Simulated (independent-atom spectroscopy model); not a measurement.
Model calculation of the angle-resolved photoelectron peak ratio of a uniform film on a substrate, with effective attenuation lengths from TPP-2M inelastic mean free paths (nominal band gaps) corrected for elastic scattering by the single-scattering albedo, Dirac-Hartree-Slater cross sections, magic-angle geometry in the dipole approximation. Angles are from the surface normal. Film Be (1.77 g/cm³) on MgO (3.58 g/cm³), photon energy 1486.7 eV, peaks Be 1s (film) and Mg 1s (substrate).

Attenuation lengths: 3.09 nm for the film peak in the film, 0.625 nm for the substrate peak in the film and 0.545 nm in the substrate.

Task: The model is R = R∞·[1 − exp(−d/(L_f cos θ))]/exp(−d/(L_s cos θ)), with L_f and L_s the lengths of the film and substrate peaks in the film, and R∞ = 0.2118 the ratio of the two bulk signals. How thick is the film?

| emission angle (°) | film/substrate ratio |
| --- | --- |
| 0 | 6.42 |
| 10 | 6.89 |
| 20 | 8.63 |
| 30 | 13.0 |
| 40 | 25.6 |
| 45 | 41.3 |
| 50 | 76.4 |
| 55 | 171 |

Result: d = 2.5 nm. At normal emission 1 − exp(−d/L_f) = 0.555 and exp(−d/L_s) = 0.0183, which gives R ≈ 6.42.
